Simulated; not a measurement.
# Property card for YC

YC:
```xyz
2
Lattice="0.0000 2.5162 2.5162 2.5162 0.0000 2.5162 2.5162 2.5162 0.0000" Properties=species:S:1:pos:R:3 pbc="T T T"
C      0.0000     0.0000     0.0000
Y      2.5162     2.5162     2.5162
```

Space group Fm-3m (No. 225), rock salt; conventional cell a = b = c = 5.0325 Å, α = β = γ = 90.00°.

Method: DFT-PBEsol with PAW potentials. The cell and atoms are relaxed at this level. Other levels are named where they apply.

### Cell and energy

```json
{
 "volume_per_atom": "15.93 Å³",
 "density": "5.26 g/cm³",
 "Formation energy from the elements (no fitted shifts)": "-0.004 eV/atom"
}
```

### Electronic structure

```json
{
 "electronic_character": "metallic (no gap)",
 "Density of states at the Fermi level": "0.80 states/eV per atom (mean over ±0.08 eV)",
 "Gap with spin–orbit coupling": "none (metallic)"
}
```

### Mechanics

```json
{
 "Bulk modulus (Birch–Murnaghan fit)": "133 GPa",
 "Pressure derivative B′": "4.0",
 "Elastic constants (relaxed ions, GPa)": "C11 = 249, C12 = 74.8, C44 = 56.4",
 "mechanical_stability": "stable (all eigenvalues of C positive)",
 "hill_bulk_and_shear_moduli": "133 and 67.2 GPa",
 "Young's modulus": "172 GPa",
 "Poisson's ratio": "0.28",
 "debye_temperature_from_the_elastic_constants": "471 K"
}
```

### Phonons

```json
{
  "highest_zone_centre_frequency": "337 cm⁻¹",
  "zone_centre_stability": "no imaginary mode at Γ"
}
```

The start of the workflow was typed in or built on a structure type; the Crystallography Open Database copy checked does not list it. Its standing as an ambient phase is unchecked. The PBEsol relaxation kept the symmetry of its start. The run is not spin-polarised. As this level gives no gap, shear constants depend on the k-mesh and smearing (Fermi–Dirac, 0.1 eV here). As this level gives no gap, phonon frequencies hold no LO–TO term and depend on the k-mesh and smearing (Fermi–Dirac, 0.1 eV here). The references are the lowest solids computed at this level, not always the standard phases. Scalar-relativistic: spin–orbit coupling is off unless named, which matters more the heavier the elements.

Potentials: the earlier of the program's two PAW sets. The files were generated under PBE; for other functionals the program regenerates the frozen cores, and for LDA and PBEsol the local potential too.
